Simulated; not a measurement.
# CsGa3Se2O6F6: gradients before and after relaxing the atoms

Start: a measured structure from the Crystallography Open Database (COD), atoms as given.

Space group P6_3mc (No. 186); a = 7.1876, c = 11.8681 Å, γ = 120.00°.

```
site  Wyckoff  site symmetry       x       y       z
  Cs       2b            3m.  0.6667  0.3333  0.0760
  Ga       6c            .m.  0.6678  0.8339  0.2695
 Se9       2a            3m.  0.0000  0.0000  0.4824
Se11       2b            3m.  0.3333  0.6667  0.0548
 O13       6c            .m.  0.7550  0.8775  0.4216
 O19       6c            .m.  0.5830  0.7915  0.1139
 F25       6c            .m.  0.8741  0.7482  0.2335
 F31       6c            .m.  0.4607  0.9214  0.3063
```

One atom of each set is listed.

All values are calculated (DFT, PBE, plane waves and PAW, scalar-relativistic, 420 eV cutoff, Γ-centred 4×4×2 k-points, Fermi–Dirac smearing 0.02 eV), not measured.

The largest force at the start is 1.2 eV/Å. Relaxing the ions at fixed cell moves them by 0.074 Å at most (atom 29, F) and 0.042 Å rms.

```
site  moved (Å)                          first shell before                           first shell after  V_zz before (10²¹ V/m²)  η before
  Cs      0.003      9 F at 3.19–3.75 Å, 9 O at 3.20–3.66 Å      9 F at 3.12–3.74 Å, 9 O at 3.15–3.66 Å                     0.79      0.00
  Ga      0.010      2 O at 1.89–1.92 Å, 4 F at 1.92–1.93 Å      2 O at 1.90–1.94 Å, 4 F at 1.94–1.95 Å                    -7.05      0.00
 Se9      0.040                               3 O at 1.69 Å                               3 O at 1.72 Å                    -38.7      0.00
Se11      0.030                               3 O at 1.71 Å                               3 O at 1.72 Å                    -37.6      0.00
 O13      0.053  1 Se at 1.69 Å, 1 Ga at 1.89 Å, angle 132°  1 Se at 1.72 Å, 1 Ga at 1.90 Å, angle 130°                    14.06      0.36
 O19      0.013  1 Se at 1.71 Å, 1 Ga at 1.92 Å, angle 130°  1 Se at 1.72 Å, 1 Ga at 1.94 Å, angle 130°                    13.79      0.31
 F25      0.074                  2 Ga at 1.92 Å, angle 138°                  2 Ga at 1.95 Å, angle 134°                    12.55      0.33
 F31      0.036                  2 Ga at 1.93 Å, angle 138°                  2 Ga at 1.94 Å, angle 136°                    12.09      0.27
```

Problem. What are V_zz and η after the relaxation?

Solution. 

```tsv
site	V_zz after	η after	change of V_zz
Cs	1.06	0.00	+0.27
Ga	-6.96	0.11	+0.09
Se9	-37.6	0.00	+1.12
Se11	-37.0	0.00	+0.60
O13	14.17	0.45	+0.11
O19	14.03	0.34	+0.24
F25	11.65	0.47	-0.90
F31	11.86	0.35	-0.23
```

The largest change of V_zz is on Se9, from -38.7 to -37.6. In per cent, |V_zz| changes by +35 on Cs, -1 on Ga, -3 to -2 on Se, +1 to +2 on O, -7 to -2 on F (all sites that start above 0.5).

Without spin–orbit coupling (the program notes it for Cs) the gradients can shift by some per cent, and by up to a factor of two, as the program warns.

Run times: of two timed runs behind this (inputs of 36 atoms), the shorter needed 2.5 min of wall time and the longer 6.3 min, on one thread of Arm Neoverse V1. Launch command: `dft run input.yaml --threads 1 --pin off --max-ram 3072MiB --backend cpu --events-out ev --progress --plain --runs-dir out`. The hosts were shared, so the times are rough. The program was a development build.
